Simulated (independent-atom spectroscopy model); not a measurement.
## X-ray reflectivity of V / AlN / Al / Al₂O₃

Calculated: specular X-ray reflectivity by Parratt recursion with Névot-Croce roughness and Henke factors; no beam divergence or background; θ is the grazing angle of incidence, not 2θ. Photon energy 8047.8 eV; layers from the top.

| layer | density (g/cm³) | thickness (nm) | roughness of its top (nm) |
| --- | --- | --- | --- |
| V | 5.43 | 11.9 | 0.75 |
| AlN | 2.85 | 5.99 | 0.45 |
| Al | 2.35 | 9.2 | 0.85 |
| Al₂O₃ | 3.95 | substrate | 0.28 |

(θ (°), log₁₀ R): (0.090, -0.02), (0.130, -0.04), (0.170, -0.05), (0.210, -0.08), (0.250, -0.13), (0.290, -0.16), (0.330, -0.42), (0.370, -0.88), (0.410, -1.05), (0.450, -1.49), (0.490, -2.70), (0.530, -2.07), (0.570, -1.99), (0.610, -2.26), (0.650, -2.24), (0.690, -2.17), (0.730, -2.42), (0.770, -3.31), (0.810, -3.70), (0.850, -3.06), (0.890, -3.20), (0.930, -3.41), (0.970, -3.11), (1.010, -3.04), (1.050, -3.33), (1.090, -4.23), (1.130, -4.45), (1.170, -4.08), (1.210, -4.70), (1.250, -4.54), (1.290, -3.81), (1.330, -3.70), (1.370, -3.96), (1.410, -4.70), (1.450, -5.03), (1.490, -4.75), (1.530, -5.20), (1.570, -5.06), (1.610, -4.49), (1.650, -4.40), (1.690, -4.72), (1.730, -5.63), (1.770, -5.30), (1.810, -4.97), (1.850, -5.10), (1.890, -5.31), (1.930, -5.19), (1.970, -5.21), (2.010, -5.68), (2.050, -6.87), (2.090, -5.53), (2.130, -5.26), (2.170, -5.32), (2.210, -5.58), (2.250, -5.82), (2.290, -6.06), (2.330, -6.78), (2.370, -6.46), (2.410, -5.82), (2.450, -5.64)

The reflectivity stays below one half from 0.33° on. Away from its ends the grid shows 12 minima deeper than 0.02 in log₁₀ R, and log₁₀ R is -5.6 at 2.45°.
